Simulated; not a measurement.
A starting guess for NbRu:

```
CELL_PARAMETERS angstrom
      4.82280     0.00000     0.00000
      0.00000     2.80910     0.00000
     -1.68870     0.00000     6.74730
ATOMIC_POSITIONS crystal
  Nb 0.74452 0.00000 0.33483
  Nb 0.25548 0.00000 0.66517
  Nb 0.00000 0.00000 0.00000
  Ru 0.50000 0.50000 0.00000
  Ru 0.25626 0.50000 0.33249
  Ru 0.74374 0.50000 0.66751
```

What pressure and largest force component does plane-wave PAW r²SCAN find here?

8.4 GPa and 0.71 eV/Å.

Cell and atoms are relaxed under the start's symmetry. What changes?

The volume grows by 3.6 % and the energy changes by -154 meV/atom; space group P2/m. Structure at the end of this first relaxation, on a coarse k-mesh:
```
CELL_PARAMETERS angstrom
      4.57822     0.00000     0.02222
      0.00000     3.06292     0.00000
     -1.57198     0.00000     6.74578
ATOMIC_POSITIONS crystal
  Nb 0.68866 0.00000 0.32377
  Nb 0.31134 0.00000 0.67623
  Nb 0.00000 0.00000 0.00000
  Ru 0.50000 0.50000 0.00000
  Ru 0.20443 0.50000 0.34863
  Ru 0.79557 0.50000 0.65137
```

The start of the workflow was typed in or built on a structure type; neither database checked (COD, Materials Project) lists it. COD files the formula under space group No. 123, 221. Whether it is the stable phase at ambient conditions was not checked. The r²SCAN relaxation kept the symmetry of its start; whether a distortion lowers the energy is not shown. No spin polarisation was allowed.

Potentials: the earlier of the program's two PAW sets. The files were generated under PBE; for other functionals the program regenerates the frozen cores, and for LDA and PBEsol the local potential too.
